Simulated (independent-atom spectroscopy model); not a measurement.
Calculated: angle-resolved photoelectron peak ratio of a uniform film on a substrate, with effective attenuation lengths from TPP-2M inelastic mean free paths (nominal band gaps) corrected for elastic scattering by the single-scattering albedo, Dirac-Hartree-Slater cross sections, magic-angle geometry in the dipole approximation. Angles are from the surface normal. Film C (2.19 g/cm³) on Al₂O₃ (3.95 g/cm³), photon energy 1486.7 eV, peaks C 1s (film) and O 1s (substrate).

Attenuation lengths: 2.88 nm for the film peak in the film, 2.37 nm for the substrate peak in the film and 2.06 nm in the substrate.

Problem. The model is R = R∞·[1 − exp(−d/(L_f cos θ))]/exp(−d/(L_s cos θ)), with L_f and L_s the lengths of the film and substrate peaks in the film, and R∞ = 0.7476 the ratio of the two bulk signals. How thick is the film?

| emission angle (°) | film/substrate ratio |
| --- | --- |
| 0 | 1.51 |
| 10 | 1.55 |
| 20 | 1.69 |
| 30 | 1.97 |
| 40 | 2.51 |
| 45 | 2.96 |
| 50 | 3.65 |
| 55 | 4.78 |

Solution. d = 2.8 nm. At normal emission 1 − exp(−d/L_f) = 0.622 and exp(−d/L_s) = 0.307, which gives R ≈ 1.51.
